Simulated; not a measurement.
(001) slab cut from the bulk of CaZrN₂, 15 Å of vacuum:

```yaml
crystal:
  lattice:
    - [3.31867, 0.00000, 0.00000]
    - [-1.65933, 2.87405, 0.00000]
    - [0.00000, 0.00000, 23.02808]
  atoms:
    - { symbol: N, position: [0.66667, 0.33333, 0.32569] }
    - { symbol: Zr, position: [0.33333, 0.66667, 0.37809] }
    - { symbol: N, position: [0.00000, 0.00000, 0.43048] }
    - { symbol: Ca, position: [0.66667, 0.33333, 0.50000] }
    - { symbol: N, position: [0.33333, 0.66667, 0.56952] }
    - { symbol: Zr, position: [0.00000, 0.00000, 0.62191] }
    - { symbol: N, position: [0.66667, 0.33333, 0.67431] }
```

These are results of DFT PBE, scalar-relativistic, plane waves, PAW, not measurements. Cutoff 420 eV; k points 12×12×1 on the computed 7-atom cell (Γ-centred); Gaussian smearing, width 0.05 eV; no spin polarisation. A dipole correction removes the field between periodic images along c.

This base run converges in 9 iterations with a largest force of 2.905 eV/Å and a work function of 7.89 eV on the top face.

One setting at a time is then changed, some of them on purpose to poor values; changes count from the base run, energies are extrapolated to zero smearing, atoms stay where they are, and risky runs are capped at 50 to 100 iterations. The slab isn't stoichiometric (CaZr2N4).

Question: What does each change do? field of 0.1 V/Å along c; no dipole correction, vacuum of 15 Å; field of 1.5 V/Å along c; occupations gaussian 0.01 eV; mixing β = 0.02; vacuum of 22 Å; cutoff 700 eV; no preconditioner, β = 0.7.

Answer:
```tsv
change	outcome	SCF iterations	ΔE (meV/atom)	Δφ top (eV)	largest force (eV/Å)	largest change of a force (eV/Å)
field of 0.1 V/Å along c	converged	15	-0.4		2.908	0.008
no dipole correction, vacuum of 15 Å	converged	9	0.0		2.905	0.000
field of 1.5 V/Å along c	converged with warnings	20	-80.3		2.965	0.164
occupations gaussian 0.01 eV	converged	11	0.0	+0.01	2.895	0.011
mixing β = 0.02	converged	13	0.0	0.00	2.905	0.000
vacuum of 22 Å	converged	9	0.0	0.00	2.905	0.000
cutoff 700 eV	converged	9	-2.8	0.00	2.905	0.000
no preconditioner, β = 0.7	converged	15	0.0	0.00	2.905	0.000
```

Wall-clock times: PBE single point (9 runs, 7 atoms), 11 to 27 s each on one thread (processor not recorded); PBE cell relaxation (4 atoms), 39 s on 2 threads of Arm Neoverse V1. Launch command of the longest: `dft run input.yaml --threads 2 --pin off --max-ram 5120MiB --backend cpu --events-out ev --progress --plain --runs-dir out`. This isn't a like-for-like benchmark. Some hosts were shared, and the program was a development build.
